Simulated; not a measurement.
A: Cs2Pd(IBr2)2 (space group I4/mmm), a = b = 8.3567 Å, c = 8.8237 Å, α = β = γ = 90.00°
B: Al2O3 (corundum), a = 4.774 Å, b = 4.774 Å, c = 13.015 Å, α = 90.00°, β = 90.00°, γ = 120.00°
C: HgO (space group Pnma), a = 6.614 Å, b = 5.555 Å, c = 3.581 Å, α = β = γ = 90.00°
D: CsICl$_{2}$ (space group R-3m), a = 6.2160 Å, b = 6.2160 Å, c = 12.3299 Å, α = 90.00°, β = 90.00°, γ = 120.00°

Scan: energy against volume (even scaling of the relaxed cell, symmetry kept). One method and one kind of scan serve all of them; meshes and ranges differ. All were relaxed with their symmetry unable to fall. Cs2Pd(IBr2)2 is run without spin polarisation and with no Hubbard U. Spin-orbit coupling is left out.

**Question.** Order them by bulk modulus at fixed cell shape (fitted) (highest first) at the level PBEsol (plane waves to 420 eV, PAW, scalar-relativistic).

**Answer.** B (242 GPa), C (42.8 GPa), A (16.4 GPa), D (11.8 GPa)

(Under strain, the slope of the energy per volume gives the stress and its curvature an elastic modulus.)
